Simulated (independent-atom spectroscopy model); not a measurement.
**X-ray reflectivity of Sn / Ni / TiSi₂ / HfN / Si**

Model calculation of the specular X-ray reflectivity by Parratt recursion with Névot-Croce roughness and Henke factors; no beam divergence or background; θ is the grazing angle of incidence, not 2θ. Photon energy 8047.8 eV; layers from the top.

```
layer  density (g/cm³)  thickness (nm)  roughness of its top (nm)
   Sn              6.5            28.2                       0.56
   Ni             8.47            3.67                       0.39
TiSi₂             3.55            13.9                       0.27
  HfN            12.96            4.92                       0.88
   Si             2.33       substrate                        0.5
```

| θ (°) | log₁₀ R |
| --- | --- |
| 0.07 | -0.02 |
| 0.09 | -0.03 |
| 0.11 | -0.03 |
| 0.13 | -0.04 |
| 0.15 | -0.05 |
| 0.17 | -0.06 |
| 0.19 | -0.07 |
| 0.21 | -0.08 |
| 0.23 | -0.09 |
| 0.25 | -0.10 |
| 0.27 | -0.13 |
| 0.29 | -0.15 |
| 0.31 | -0.21 |
| 0.33 | -0.29 |
| 0.35 | -0.54 |
| 0.37 | -0.87 |
| 0.39 | -0.65 |
| 0.41 | -1.17 |
| 0.43 | -1.43 |
| 0.45 | -0.90 |
| 0.47 | -1.60 |
| 0.49 | -1.52 |
| 0.51 | -1.09 |
| 0.53 | -1.49 |
| 0.55 | -1.82 |
| 0.57 | -1.13 |
| 0.59 | -1.07 |
| 0.61 | -1.46 |
| 0.63 | -2.23 |
| 0.65 | -1.71 |
| 0.67 | -1.73 |
| 0.69 | -2.62 |
| 0.71 | -2.40 |
| 0.73 | -1.79 |
| 0.75 | -1.84 |
| 0.77 | -2.37 |
| 0.79 | -2.33 |
| 0.81 | -1.93 |
| 0.83 | -1.95 |
| 0.85 | -2.37 |

The reflectivity stays below one half from 0.35° on. Away from its ends the grid shows 7 minima deeper than 0.02 in log₁₀ R, and log₁₀ R is -2.4 at 0.85°.
